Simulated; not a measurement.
Ta2F2N:
```yaml
crystal:
  lattice:
    - [2.83839, 0.00000, 0.00000]
    - [-1.41919, 2.45811, 0.00000]
    - [0.00000, 0.00000, 38.00000]
  atoms:
    - { symbol: F, position: [0.33333, 0.66667, 0.42132] }
    - { symbol: Ta, position: [0.66667, 0.33333, 0.46121] }
    - { symbol: N, position: [0.00000, 0.00000, 0.50000] }
    - { symbol: Ta, position: [0.33333, 0.66667, 0.53879] }
    - { symbol: F, position: [0.66667, 0.33333, 0.57868] }
```
The layer is periodic in x and y and isolated along z.

Relaxed with r²SCAN+D4. Special points in fractions of this cell's reciprocal vectors: Γ (0.000, 0.000, 0.000); M (0.500, 0.000, 0.000); K (0.333, 0.333, 0.000).

**Question.** List the band energies nearest the Fermi level at these points for r²SCAN+D4 with spin–orbit coupling (plane waves, PAW).

**Answer.** In eV from the Fermi level; about four levels below and three above (degenerate sets whole), none deeper than 8.9 eV; points with the same levels are listed once.

```
k                    below                above
-  -----------------------  -------------------
Γ  -0.48 -0.48 -0.09 -0.09  1.00 1.00 1.32 1.32
M  -4.41 -4.41 -2.01 -2.01  2.84 2.84 3.37 3.37
K  -6.48 -6.48 -0.62 -0.62  0.17 0.17 0.37 0.37
```

Space group P-3m1 (M2XT2 MXene (fcc sites)-type). The layer was typed in or built on a layer type; whether it exists free-standing was not checked. The cell was relaxed with r²SCAN+D4 under the symmetry of its start; whether a distortion lowers the energy is not shown. The workflow began spin-polarised and lost its moments.

Potentials: the later of the program's two PAW sets.
